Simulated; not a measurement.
## Al3GaN4: computed property card

Al3GaN4:
```
CELL_PARAMETERS angstrom
      3.13003     0.00000     0.00000
     -1.56502     2.71069     0.00000
      0.00000     0.00000    10.08187
ATOMIC_POSITIONS crystal
  Ga 0.33333 0.66667 0.00566
  N  0.33333 0.66667 0.20052
  Al 0.66667 0.33333 0.25788
  N  0.66667 0.33333 0.44644
  Al 0.33333 0.66667 0.50476
  N  0.33333 0.66667 0.69320
  Al 0.66667 0.33333 0.75127
  N  0.66667 0.33333 0.93981
```

Space group P3m1 (No. 156); conventional cell a = 3.1300 Å, b = 3.1300 Å, c = 10.0819 Å, α = 90.00°, β = 90.00°, γ = 120.00°.

Method: plane-wave PAW PBEsol. The cell and atoms are relaxed at this level. Other levels are named where they apply.

Cell and energy:

Volume per atom: 10.69 Å³
Density: 4.01 g/cm³
Formation energy from the elements (no fitted shifts): -1236 meV/atom

Electronic structure:

* **Band gap**: 3.28 eV (direct)
* **Valence-band maximum**: at Γ
* **Conduction-band minimum**: at Γ
* **Electron effective mass**: 0.27 mₑ (isotropic)
* **Electron effective mass with spin–orbit coupling**: 0.27 mₑ (isotropic)
* **Hole effective mass, band 1 of 2 at the edge**: 1.7 along x, 17 along z (mₑ)
* **Hole effective mass, band 2 of 2 at the edge**: 0.27 along x, 17 along z (mₑ)
* **Hole effective mass with spin–orbit coupling**: 0.51, 0.51, 17 mₑ (principal values)
* **HSE06 gap on the PBEsol cell**: 4.67 eV
* **Gap with spin–orbit coupling**: 3.27 eV

Mechanics:

- Bulk modulus (Birch–Murnaghan fit): 198 GPa
- Pressure derivative B′: 4.0
- Elastic constants (relaxed ions, GPa): C11 = 370, C12 = 134, C13 = 102, C14 = -1.3, C33 = 368, C44 = 104
- Mechanical stability: stable (all eigenvalues of C positive)
- Hill bulk and shear moduli: 198 and 116 GPa
- Young's modulus: 290 GPa
- Poisson's ratio: 0.26
- Debye temperature from the elastic constants: 806 K
- Piezoelectric stress constants (proper, relaxed ions, C/m²): e15 = e24 = -0.34, e31 = e32 = -0.59, e33 = 1.36

Dielectric response:

- Electronic dielectric constant ε∞ (DFPT): 4.79 (xx = yy), 4.99 (zz)
- Static dielectric constant ε0 (ions relaxed, cell fixed): 8.64 (xx = yy), 10.0 (zz)
- Born charges (a third of the trace): Ga +2.56, N -2.63 to -2.52, Al +2.54 to +2.65 e
- Largest static χ(2) component: 5.8 pm/V

Phonons:

Highest zone-centre frequency (without LO–TO term): 806 cm⁻¹
Zone-centre stability: no imaginary mode at Γ
Dynamical stability on the path: stable (no imaginary branch)
Zero-point energy: 90.8 meV/atom
Vibrational entropy at 300 K: 12.1 J/(K·mol of atoms)

The start of the workflow was typed in or built on a structure type; neither database checked (COD, Materials Project) lists it. Whether it is the stable phase at ambient conditions was not checked. The PBEsol relaxation kept the symmetry of its start. Signs of piezoelectric constants follow the polarity of the cell as given. The references are the lowest solids computed at this level, not always the standard phases (solids in place of the gases). Spin–orbit coupling is left out wherever it is not named.

Potentials: the earlier of the program's two PAW sets. The files were generated under PBE; for other functionals the program regenerates the frozen cores, and for LDA and PBEsol the local potential too.
